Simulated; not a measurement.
NbCuN₂ (R-3m), relaxed and computed with several functionals (plane waves, PAW).

| functional | a (Å) | c (Å) | V (Å³/atom) | gap (eV) | ΔH_f (eV/atom) | electron conductivity mass (mₑ) |
|---|---|---|---|---|---|---|
| PBEsol | 3.121 | 17.301 | 12.17 | 0.14 | -0.50 | 0.24 |
| r²SCAN | 3.145 | 17.350 | 12.38 | 0.46 | -0.57 | 0.30 |
| PBE | 3.154 | 17.485 | 12.55 | 0.24 | -0.41 | 0.28 |

Typed or built starts, not in the databases checked: NbCuN2, R-3m (Nb on 3b, Cu on 3a, N on 6c). Began spin-polarised and lost the moments: NbCuN2, R-3m (Nb on 3b, Cu on 3a, N on 6c) with PBEsol; NbCuN2, R-3m (Nb on 3b, Cu on 3a, N on 6c) with r²SCAN; NbCuN2, R-3m (Nb on 3b, Cu on 3a, N on 6c) with PBE. All cells were relaxed under the symmetry of their starts (and spin orders); stability against distortions was not tested throughout. Spin–orbit coupling is left out wherever it is not named.

Potentials: the later of the program's two PAW sets.

The program is a plane-wave DFT code.

Formation energies count from the lowest solids of the elements computed at the same level, not from gases.
